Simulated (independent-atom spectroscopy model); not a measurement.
## X-ray reflectivity of MgF₂ / SiC

Model calculation of the specular X-ray reflectivity by Parratt recursion with Névot-Croce roughness and Henke factors; no beam divergence or background; θ is the grazing angle of incidence, not 2θ. Photon energy 17479.3 eV; layers from the top.

```tsv
layer	density (g/cm³)	thickness (nm)	roughness of its top (nm)
MgF₂	3.1	3.59	0.53
SiC	3.21	substrate	0.67
```

(θ (°), log₁₀ R): (0.100, 0.00), (0.150, -1.27), (0.200, -2.04), (0.250, -2.56), (0.300, -2.96), (0.350, -3.27), (0.400, -3.53), (0.450, -3.76), (0.500, -3.97), (0.550, -4.19), (0.600, -4.41), (0.650, -4.64), (0.700, -4.87), (0.750, -5.10), (0.800, -5.33), (0.850, -5.54), (0.900, -5.73), (0.950, -5.92), (1.000, -6.10), (1.050, -6.30), (1.100, -6.49), (1.150, -6.70), (1.200, -6.92), (1.250, -7.14), (1.300, -7.37), (1.350, -7.60), (1.400, -7.83), (1.450, -8.05), (1.500, -8.28), (1.550, -8.51), (1.600, -8.74), (1.650, -8.98)

The reflectivity stays below one half from 0.15° on. Away from its ends the grid shows no minima deeper than 0.02 in log₁₀ R, and log₁₀ R is -9.0 at 1.65°.
